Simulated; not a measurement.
The relaxed structure here is a generated cell of CoSi2: the first start was made by placing the elements on the sites of a structure type, and the end was not matched to a known phase here, so it may be hypothetical. Known forms of CoSi2 include space group No. 225.

The end point of a relaxation of CoSi₂. Computed with PBEsol (plane waves to 420 eV, PAW, scalar-relativistic).

```cif
data_Co4Si8
_chemical_formula_sum 'Si8 Co4'
_space_group_name_H-M_alt 'P 1'
_space_group_IT_number 1
_cell_length_a 3.82159
_cell_length_b 3.82159
_cell_length_c 11.81452
_cell_angle_alpha 90.000
_cell_angle_beta 90.000
_cell_angle_gamma 120.000
loop_
_space_group_symop_operation_xyz
  'x, y, z'
loop_
_atom_site_label
_atom_site_type_symbol
_atom_site_fract_x
_atom_site_fract_y
_atom_site_fract_z
_atom_site_occupancy
Si1 Si 0.33333 0.66667 0.25000 1
Si2 Si 0.66667 0.33333 0.75000 1
Si3 Si 0.00000 0.00000 0.00000 1
Si4 Si 0.00000 0.00000 0.50000 1
Si5 Si 0.33333 0.66667 0.85894 1
Si6 Si 0.33333 0.66667 0.64106 1
Si7 Si 0.66667 0.33333 0.14106 1
Si8 Si 0.66667 0.33333 0.35894 1
Co1 Co 0.33333 0.66667 0.43633 1
Co2 Co 0.33333 0.66667 0.06367 1
Co3 Co 0.66667 0.33333 0.56367 1
Co4 Co 0.66667 0.33333 0.93633 1
```

Problem. Find the space group and the Wyckoff positions (tolerance 0.01 Å).

Solution. Space group P6₃/mmc (No. 194); a = 3.8216 Å, b = 3.8216 Å, c = 11.8145 Å, α = 90.00°, β = 90.00°, γ = 120.00°

```json
[
 {"atom": "Si", "site": "2c", "symmetry": "-6m2", "x": "0.3333", "y": "0.6667", "z": "0.2500"},
 {"atom": "Si", "site": "2a", "symmetry": "-3m.", "x": "0.0000", "y": "0.0000", "z": "0.0000"},
 {"atom": "Si", "site": "4f", "symmetry": "3m.", "x": "0.6667", "y": "0.3333", "z": "0.1411"},
 {"atom": "Co", "site": "4f", "symmetry": "3m.", "x": "0.3333", "y": "0.6667", "z": "0.0637"}
]
```

Problem. Give the shortest distances between elements (the closest pairs, up to four, under 3.6 Å).

Solution. Co–Si 2.20 Å; Si–Si 2.55 Å; Co–Co 2.67 Å.

```json
{
 "volume_per_atom": "12.45 Å³",
 "band_gap": "zero (metallic)",
 "Density of states at the Fermi level": "about 0.83 states/eV/atom (0.05 eV Fermi–Dirac broadening, 11×11×4 k-mesh)",
 "magnetic_moment": "zero (the starting moments vanished)"
}
```

No spin polarisation in the result: the starting moments vanished. A magnetic state may lie lower.

The run could not lose the symmetry of its start, so the end can be a saddle point.
